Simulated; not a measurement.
AlP:
```xyz
2
Lattice="0.0000 2.7392 2.7392 2.7392 0.0000 2.7392 2.7392 2.7392 0.0000" Properties=species:S:1:pos:R:3 pbc="T T T"
Al     0.0000     0.0000     0.0000
P      1.3696     1.3696     1.3696
```

x, y and z are the axes in which the lattice vectors are written.

Q: Give the high-frequency dielectric tensor and the Born effective charge tensors of the independent atoms from DFPT, DFT-r²SCAN with PAW potentials.

A: 
ε∞:
```
7.32  0.00  0.00
0.00  7.32  0.00
0.00  0.00  7.32
```
Z* of atom 1 (Al), rows: field, columns: displacement, in e:
```
2.25  0.00  0.00
0.00  2.25  0.00
0.00  0.00  2.25
```
Z* of atom 2 (P), rows: field, columns: displacement, in e:
```
-2.25   0.00   0.00
 0.00  -2.25   0.00
 0.00   0.00  -2.25
```

Static charges for comparison (Bader): Al1 +2.19, P2 -2.19 e. Born charges measure polarisation by displacement and can exceed these by far.

Space group F-43m (zinc blende). Symmetry was held in the r²SCAN relaxation; phonons on a q-mesh show no instability.

Potentials: the earlier of the program's two PAW sets.
